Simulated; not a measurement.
A starting guess for Ta2SiN:

```
CELL_PARAMETERS angstrom
      2.94677     0.00000     0.00000
     -1.47339     2.55198     0.00000
      0.00000     0.00000    13.20895
ATOMIC_POSITIONS crystal
  Si 0.33333 0.66667 0.75000
  Si 0.66667 0.33333 0.25000
  Ta 0.33333 0.66667 0.08600
  Ta 0.66667 0.33333 0.58600
  Ta 0.66667 0.33333 0.91400
  Ta 0.33333 0.66667 0.41400
  N  0.00000 0.00000 0.00000
  N  0.00000 0.00000 0.50000
```

**Question.** What pressure and largest force component does the unnamed program at the PBEsol level (PAW) find here?

**Answer.** 29.1 GPa and 3.99 eV/Å.

**Question.** Cell and atoms are relaxed under the start's symmetry. What changes?

**Answer.** The volume grows by 7.3 % and the energy changes by -237 meV/atom; space group P6_3/mmc. Structure at the end of this first relaxation, on a coarse k-mesh:
```
CELL_PARAMETERS angstrom
      3.19745     0.00000     0.00000
     -1.59872     2.76907     0.00000
      0.00000     0.00000    12.04070
ATOMIC_POSITIONS crystal
  Si 0.33333 0.66667 0.75000
  Si 0.66667 0.33333 0.25000
  Ta 0.33333 0.66667 0.09524
  Ta 0.66667 0.33333 0.59524
  Ta 0.66667 0.33333 0.90476
  Ta 0.33333 0.66667 0.40476
  N  0.00000 0.00000 0.00000
  N  0.00000 0.00000 0.50000
```

The start of the workflow was typed in or built on a structure type; neither database checked (COD, Materials Project) lists it. Whether it is the stable phase at ambient conditions was not checked. The PBEsol relaxation kept the symmetry of its start; its stability against distortions is not shown here. The run is not spin-polarised. Spin–orbit coupling is left out wherever it is not named.

Potentials: the earlier of the program's two PAW sets. The files were generated under PBE; for other functionals the program regenerates the frozen cores, and for LDA and PBEsol the local potential too.
